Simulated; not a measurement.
With plane-wave PAW PBE, NbSiB in the orthorhombic phase (Cmcm; Si on 4c, B on 4c, Nb on 4c) relaxes to a = 3.299 Å, b = 13.524 Å, c = 3.187 Å. Against the elements it lies at -0.60 eV/atom, with no fitted shifts.

Electronic character: metallic (no gap).

The bulk modulus is 218 GPa.

The start of the workflow was typed in or built on a structure type; neither database checked (COD, Materials Project) lists it. Its standing as an ambient phase is unchecked. The cell was relaxed with PBE under the symmetry of its start; whether a distortion lowers the energy is not shown. No spin polarisation was allowed. The references are the lowest solids computed at this level, not always the standard phases. Spin–orbit coupling is left out wherever it is not named.

Potentials: the earlier of the program's two PAW sets.
